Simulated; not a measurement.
**Property card for TiS$_{2}$**

TiS2:
Space group P4₂/mnm (No. 136); a = 5.9036 Å, b = 5.9036 Å, c = 3.4030 Å, α = 90.00°, β = 90.00°, γ = 90.00°

| atom | site | symmetry | x | y | z |
|---|---|---|---|---|---|
| Ti | 2a | m.mm | 0.0000 | 0.0000 | 0.0000 |
| S | 4f | m.2m | 0.3018 | 0.3018 | 0.0000 |

Space group P4_2/mnm (No. 136), rutile; conventional cell a = b = 5.904 Å, c = 3.403 Å, α = β = γ = 90.00°.

Method: the unnamed program at the PBE level (PAW). The cell and atoms are relaxed at this level. Other levels are named where they apply.

### Cell and energy

Volume per atom: 19.77 Å³
Density: 3.14 g/cm³
Formation energy from the elements (no fitted shifts): -1.18 eV/atom

### Electronic structure

- Electronic character = metallic (no gap)
- Density of states at the Fermi level = 0.04 states/eV per atom (mean over ±0.08 eV)

### Mechanics

- Bulk modulus (Birch–Murnaghan fit): 79.7 GPa
- Pressure derivative B′: 5.3

The cell is a constructed one: a structure type filled with these elements; neither database checked (COD, Materials Project) lists it. It is not the phase usual at ambient conditions (space group No. 164). The cell was relaxed with PBE under the symmetry of its start; whether a distortion lowers the energy is not shown. The run is not spin-polarised. A small band overlap can be real or an error of a semilocal functional. The references are the lowest solids computed at this level, not always the standard phases.

Potentials: the later of the program's two PAW sets.
